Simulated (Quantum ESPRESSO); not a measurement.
Field gradients of KBF$_{4}$ from PBE PAW (JTH datasets; density from pw.x of a modified build of Quantum ESPRESSO, gradients reconstructed from it by a script). The input of pw.x:

```
&CONTROL
  calculation = 'scf'
  prefix = 'x'
  pseudo_dir = './pseudo'
  outdir = './out'
  tprnfor = .true.
/
&SYSTEM
  ibrav = 0
  nat = 24
  ntyp = 3
  ecutwfc = 45
  ecutrho = 180
  occupations = 'fixed'
  nbnd = 84
/
&ELECTRONS
  conv_thr = 1e-11
/
ATOMIC_SPECIES
K 39.098 K.GGA_PBE-JTH.UPF
B 10.810 B.GGA_PBE-JTH.UPF
F 18.998 F.GGA_PBE-JTH.UPF
CELL_PARAMETERS angstrom
    8.533750000000     0.000000000000     0.000000000000
    0.000000000000     5.362400000000     0.000000000000
    0.000000000000     0.000000000000     6.941020000000
ATOMIC_POSITIONS crystal
K      0.683050000000     0.250000000000     0.341260000000
K      0.316950000000     0.750000000000     0.658740000000
K      0.816950000000     0.750000000000     0.841260000000
K      0.183050000000     0.250000000000     0.158740000000
B      0.063700000000     0.250000000000     0.689120000000
B      0.936300000000     0.750000000000     0.310880000000
B      0.436300000000     0.750000000000     0.189120000000
B      0.563700000000     0.250000000000     0.810880000000
F      0.421970000000     0.536290000000     0.307130000000
F      0.578030000000     0.463710000000     0.692870000000
F      0.078030000000     0.463710000000     0.807130000000
F      0.921970000000     0.536290000000     0.192870000000
F      0.921970000000     0.963710000000     0.192870000000
F      0.078030000000     0.036290000000     0.807130000000
F      0.578030000000     0.036290000000     0.692870000000
F      0.421970000000     0.963710000000     0.307130000000
F      0.916710000000     0.250000000000     0.600120000000
F      0.083290000000     0.750000000000     0.399880000000
F      0.583290000000     0.750000000000     0.100120000000
F      0.416710000000     0.250000000000     0.899880000000
F      0.184700000000     0.250000000000     0.552260000000
F      0.815300000000     0.750000000000     0.447740000000
F      0.315300000000     0.750000000000     0.052260000000
F      0.684700000000     0.250000000000     0.947740000000
K_POINTS automatic
3 4 4 0 0 0
```
Geometry: a computed entry of the Materials Project; it was not checked against measured cells. It is KBF4 in Pnma; whether this form has been observed was not checked. Stability against distortions was not tested. Forces on the atoms reach 0.18 eV/Å at this level.

Vzz is the sum of three terms, each taken along its main axis: the smooth valence density, the ions (nucleus and frozen core) with the augmentation charges of all other spheres, and the all-electron minus smooth density in the atom's own sphere. The split hangs on the datasets.  Cores are frozen. Against all-electron runs on small test molecules, this scheme's |Vzz| missed by +10 % on K, −6 to +4 % (−29 % in KF) on F.

```
site                                 smooth valence density  ions and other spheres  own sphere  Vzz (a.u.)
-----------------------------------  ----------------------  ----------------------  ----------  ----------
K (atoms 1, 2, 3, 4)                                  0.025                  -0.019           ?           ?
F1 (atoms 9, 10, 11, 12, 13, 14, …)                  -0.142                   0.401           ?           ?
F2 (atoms 17, 18, 19, 20)                            -0.206                   0.482           ?           ?
F3 (atoms 21, 22, 23, 24)                            -0.154                   0.423           ?           ?
```

Q: Fill in the missing entries.

A: 
- K (atoms 1, 2, 3, 4), own sphere: 0.081
- K (atoms 1, 2, 3, 4), Vzz (a.u.): 0.087
- F1 (atoms 9, 10, 11, 12, 13, 14, …), own sphere: 1.207
- F1 (atoms 9, 10, 11, 12, 13, 14, …), Vzz (a.u.): 1.467
- F2 (atoms 17, 18, 19, 20), own sphere: 1.271
- F2 (atoms 17, 18, 19, 20), Vzz (a.u.): 1.547
- F3 (atoms 21, 22, 23, 24), own sphere: 1.241
- F3 (atoms 21, 22, 23, 24), Vzz (a.u.): 1.509
